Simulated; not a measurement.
Input:

LiCl:
```yaml
crystal:
  lattice:
    - [0.00000, 2.53188, 2.53188]
    - [2.53188, 0.00000, 2.53188]
    - [2.53188, 2.53188, 0.00000]
  atoms:
    - { symbol: Li, position: [0.00000, 0.00000, 0.00000] }
    - { symbol: Cl, position: [0.50000, 0.50000, 0.50000] }
```

This is the PBEsol-relaxed structure.

Q: All from PBEsol in a plane-wave PAW code, unless another level is named. Predict the electronic dielectric constant ε∞ (DFPT).

A: 3.07.

Q: What about the Born charges (a third of the trace)?

A: Li +1.17, Cl -1.17 e.

Space group Fm-3m (rock salt). The cell was relaxed with PBEsol under the symmetry of its start.

Potentials: the later of the program's two PAW sets.
